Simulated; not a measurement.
HfRh (CsCl type), relaxed with PBE (plane waves, PAW): a = b = c = 3.274 Å, α = β = γ = 90.00°.

```
Property        Result
--------------  ------
ΔH_f (eV/atom)   -0.82
```

Question: The same phase is relaxed and computed with r²SCAN in the same code. What are the cell and these values now?

Answer: a = 3.2538 Å, b = 3.2538 Å, c = 3.2538 Å, α = 90.00°, β = 90.00°, γ = 90.00°.

- ΔH_f (eV/atom) = -0.88

Standing as an ambient phase not checked: HfRh, CsCl type. All cells were relaxed under the symmetry of their starts (and spin orders); stability against distortions was not tested throughout. Rows with no word on spin ran without spin polarisation. Scalar-relativistic: spin–orbit coupling is off unless named, which matters more the heavier the elements.

Potentials: the later of the program's two PAW sets.

The program is a plane-wave DFT code.

Formation energies count from the lowest solids of the elements computed at the same level, not from gases.
